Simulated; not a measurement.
An input:

Input:
```yaml
crystal:
  lattice:
    - [2.9294357626, 0.0, 0.0]
    - [-1.4647178813, 2.5369657891, 0.0]
    - [0.0, 0.0, 42.0]
  periodic: [true, true, false]
  atoms:
    - { symbol: H, position: [0.3333333333, 0.6666666667, 0.4080544901] }
    - { symbol: O, position: [0.3333333333, 0.6666666667, 0.4315252338] }
    - { symbol: Ta, position: [0.6666666667, 0.3333333333, 0.4661145679] }
    - { symbol: N, position: [0.0, 0.0, 0.5] }
    - { symbol: Ta, position: [0.3333333333, 0.6666666667, 0.5338854321] }
    - { symbol: O, position: [0.6666666667, 0.3333333333, 0.5684747662] }
    - { symbol: H, position: [0.6666666667, 0.3333333333, 0.5919455099] }
kpoints:
  mp_grid: { grid: [24, 24, 1] }
basis: { xc_grid: 2 }
hamiltonian:
  xc: pbe
  pseudopotentials: { kind: paw }
scf:
  occupations: { method: gaussian, width: 0.05 }
relax:
  f_tol: 0.002
  max_steps: 80
  cell: { stress_2d_tol: 0.01 }
output:
  eigenvalues: true
```

Problem. How many symmetry operations and irreducible k-points will the run report?

Solution. 12 operations, 61 of 576 k-points.

Problem. With a cutoff of 420 eV, how many plane waves at Γ?

Solution. 6021.

It took about 3 core-minutes (a rough figure) on shared server cores.

Space group P-3m1 (M2XT2 MXene (fcc sites)-type). The layer was typed in or built on a layer type; whether it exists free-standing was not checked. The PBE relaxation kept the symmetry of its start; its stability against distortions is not shown here. The run is not spin-polarised. Scalar-relativistic: spin–orbit coupling is off unless named, which matters more the heavier the elements.

Potentials: the later of the program's two PAW sets.

The program is a plane-wave DFT code.
